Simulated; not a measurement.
Monolayer MoN4Si2 (MA2Z4 (prismatic core, outer Z over the empty site)-type, P-6m2 in the vacuum cell, 7 atoms) under equal strain ε along x and y, atoms relaxed, PBE in a plane-wave PAW code. Strained cells keep size and symmetry, so buckling is not allowed; words on stability below refer to the unstrained layer.

```
ε (%)  tension xx (N/m)  gap on the k-mesh (eV)
-----  ----------------  ----------------------
-4               -32.08                    2.66
-2                    ?                       ?
0                  0.00                    1.73
2                 12.55                    1.31
4                 23.04                    0.97
```

**Question.** Fit the shown tensions and predict the withheld one.

**Answer.** A parabola gives σ = -0.04 + 688.6ε + (-2802)ε² N/m, whose slope estimates C11 + C12. At ε = -0.02 that is -14.93 N/m. The run itself gave -14.81 N/m.

**Question.** Do the same for the gap, with a straight line.

**Answer.** E_g = 1.77 + (-21.36)ε eV gives 2.20 eV. The run gave 2.22 eV.

The layer was typed in or built on a layer type; whether it exists free-standing was not checked. Symmetry was held in the PBE relaxation; whether a distortion lowers the energy is not shown. The run is not spin-polarised. Spin–orbit coupling is left out wherever it is not named.

Potentials: the earlier of the program's two PAW sets.
